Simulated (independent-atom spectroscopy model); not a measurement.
# Si₃CCl₈: X-ray fluorescence

Material: Si₃CCl₈, density 1.784 g/cm³ (from a DFT-relaxed cell). Calculated with the Sherman equation for a thick sample under monochromatic light: primary fluorescence only, ideal detector. Only a fixed set of main lines is modelled (Kα, Kβ; from Sc Lℓ, Lη, Lα, Lβ1-4,6,15, Lγ1-3; from Gd Mα and Mβ, which are rough), and Siegbahn partners within 80 eV are merged at their weighted mean. Lines under 1 keV or 0.3 % are left out.

Conditions: 59.54 keV photons, incidence 90°, take-off 30° from the surface.

```csv
energy (keV),assignment,relative intensity,depth (μm)
1.740,"Si Kα1,2",5.8,4.8
2.622,"Cl Kα1,2",100.0,5.8
2.816,"Cl Kβ1,3",9.9,7.1
```

The depth is the 1/e sampling depth of each line in this geometry.

No peak is listed for C: its lines are not excited, lie outside the range or fall under the cut.
